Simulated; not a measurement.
NbN (rock salt)

```
NbN
1.0
    0.00000     2.20579     2.20579
    2.20579     0.00000     2.20579
    2.20579     2.20579     0.00000
N Nb
1 1
Direct
  0.00000   0.00000   0.00000
  0.50000   0.50000   0.50000
```

In each cell atom 2 (Nb, nearest neighbour N at 2.206 Å; its periodic images, 3.1 Å or more away, move with it) moves by s·(0.000, 0.000, 1.000) (along Cartesian z), the rest being held.

The numbers are results of r2SCAN (plane waves to 500 eV, PAW, scalar-relativistic), not measurements. k mesh 15×15×15 (Γ-centred), Fermi-Dirac smearing 0.05 eV. E stands for the smeared free energy. With partly filled bands, energies and forces of such displacements shift with the k mesh and the smearing. NbN is run without spin polarisation. NbN was relaxed with its symmetry unable to fall. The PAW data are the program's earlier set. This is a high-temperature form of NbN. The zero of ΔE is the undisplaced structure.

Q: Predict the ΔE (meV/cell) at s (Å) = -0.440, -0.264, -0.176, 0.088, 0.176, 0.264, 0.352, 0.440.

A: 
```
s (Å)   ΔE (meV/cell)
------  -------------
-0.440           1077
-0.264            293
-0.176            121
0.088              27
0.176             121
0.264             293
0.352             592
0.440            1077
```

(A displaced cell: forces are minus the slopes of the energy, force constants its curvatures, and phonons follow from these.)
